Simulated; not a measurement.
CuCl (zinc blende, F-43m), a = 5.357 Å, b = 5.357 Å, c = 5.357 Å, α = 90.00°, β = 90.00°, γ = 90.00°; the cell used has 2 atoms.

Relaxed with r²SCAN. 

Q: HSE06 on this cell (PAW) gives a gap of 2.40 eV. What does r²SCAN give?

A: 0.96 eV.

Cost on shared cores: the r²SCAN run (SCF on a 9×9×9 mesh, then bands and DOS) very roughly 40 core-seconds, the HSE06 run (SCF on 7×7×7, then a few points) about 2.9 core-minutes (a rough figure); the tasks are unlike.

The cell was relaxed with r²SCAN under the symmetry of its start; phonons on a q-mesh show no instability. The run is not spin-polarised.

Potentials: the earlier of the program's two PAW sets.

The program is a plane-wave DFT code.
